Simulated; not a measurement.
An input:

Input:
```yaml
crystal:
  lattice:
    - [3.526307508, 0.0, 0.0]
    - [0.0, 3.526307508, 0.0]
    - [0.0, 0.0, 3.526307508]
  atoms:
    - { symbol: Al, position: [0.0, 0.0, 0.0] }
    - { symbol: Ni, position: [0.0, 0.5, 0.5] }
    - { symbol: Ni, position: [0.5, 0.0, 0.5] }
    - { symbol: Ni, position: [0.5, 0.5, 0.0] }
kpoints:
  mp_grid: { grid: [12, 12, 12] }
  band_path:
    path:
      - [[0.0, 0.0, 0.0], [0.0, 0.5, 0.0], [0.5, 0.5, 0.0], [0.0, 0.0, 0.0], [0.5, 0.5, 0.5], [0.0, 0.5, 0.0]]  # Γ-X-M-Γ-R-X
      - [[0.5, 0.5, 0.5], [0.5, 0.5, 0.0]]  # R-M
    npoints: 18
hamiltonian:
  xc: r2scan
  pseudopotentials: { kind: paw }
magnetization: { spin_polarized: true }
scf:
  n_extra_bands: 9
  convergence: { dr2_threshold: 0.0000000001 }
  occupations: { method: gaussian, width: 0.1 }
checkpoint: { write: metal.run }
output:
  forces: true
  stress: true
  eigenvalues: true
  cutoff_correction: 700 eV
  dos:
    e_range: [-15.0, 12.0]
    de: 0.05
    nscf_kmesh: { grid: [18, 18, 18] }
    projected: { site_lists: { cell: [Al, Ni] } }
```

### Question
How many symmetry operations and irreducible k-points will the run report?

### Answer
48 operations, 84 of 1728 k-points.

### Question
With a cutoff of 500 eV, how many plane waves at Γ?

### Answer
1141.

It took roughly 60 core-seconds on shared server cores.

Space group Pm-3m (Cu3Au type). The r²SCAN relaxation kept the symmetry of its start. The run started spin-polarised, from site moments left out of the input above. Spin order of the final state: ferromagnetic, the only order run, not a proven ground state. Other orbital occupations within this spin state were not tried.

Potentials: the later of the program's two PAW sets.

The program is a plane-wave DFT code.
